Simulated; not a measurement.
Problem. ReB2 in space group P6_3/mmc (No. 194; Re on 2c, B on 4f) is relaxed with plane-wave PAW LDA. What lattice parameters of the conventional cell result?

Solution. a = 2.873 Å, c = 7.416 Å.

Problem. Give the free coordinates with the occupied sites.

Solution. In one choice of origin and axes:

| atom | site | symmetry | x | y | z |
|---|---|---|---|---|---|
| Re | 2c | -6m2 | 0.3333 | 0.6667 | 0.2500 |
| B | 4f | 3m. | 0.6667 | 0.3333 | 0.0479 |

Problem. Is it a metal or does it have a gap at this level?

Solution. No gap at this level.

The first step of the workflow began from a Materials Project structure, measured or hypothetical; the Crystallography Open Database files this formula in space group No. 194, but the cells were not matched. Whether it is the stable phase at ambient conditions was not checked. The cell was relaxed with LDA under the symmetry of its start; of distortions, only those at the zone centre were tested. The run is not spin-polarised. Scalar-relativistic: spin–orbit coupling is off unless named, which matters more the heavier the elements.

Potentials: the later of the program's two PAW sets.
